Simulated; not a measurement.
Task: ZnAu (CsCl type, Pm-3m) is relaxed with LDA (plane waves, PAW). What lattice parameters of the conventional cell result?

Result: a = 3.096 Å.

The LDA relaxation kept the symmetry of its start; of distortions, only those at the zone centre were tested. Spin–orbit coupling is left out wherever it is not named.

Potentials: the later of the program's two PAW sets.
